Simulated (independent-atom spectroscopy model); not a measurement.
## X-ray reflectivity of IrO₂ / Al₂O₃

Simulated: specular X-ray reflectivity by Parratt recursion with Névot-Croce roughness and Henke factors; no beam divergence or background; θ is the grazing angle of incidence, not 2θ. Photon energy 17479.3 eV; layers from the top.

```csv
layer,density (g/cm³),thickness (nm),roughness of its top (nm)
IrO₂,11.51,5.78,0.53
Al₂O₃,3.95,substrate,0.5
```

```csv
θ (°),log₁₀ R
0.1,-0.05
0.15,-0.20
0.2,-0.47
0.25,-0.84
0.3,-1.35
0.35,-2.07
0.4,-3.11
0.45,-2.94
0.5,-2.72
0.55,-2.78
0.6,-3.03
0.65,-3.48
0.7,-4.23
0.75,-4.79
0.8,-4.29
0.85,-4.14
0.9,-4.23
0.95,-4.50
1,-4.98
1.05,-5.85
1.1,-6.18
1.15,-5.64
1.2,-5.53
1.25,-5.65
1.3,-5.95
1.35,-6.47
1.4,-7.49
1.45,-7.70
1.5,-7.13
1.55,-7.04
1.6,-7.19
1.65,-7.52
1.7,-8.08
```

The reflectivity stays below one half from 0.2° on. Away from its ends the grid shows 4 minima deeper than 0.02 in log₁₀ R, and log₁₀ R is -8.1 at 1.7°.
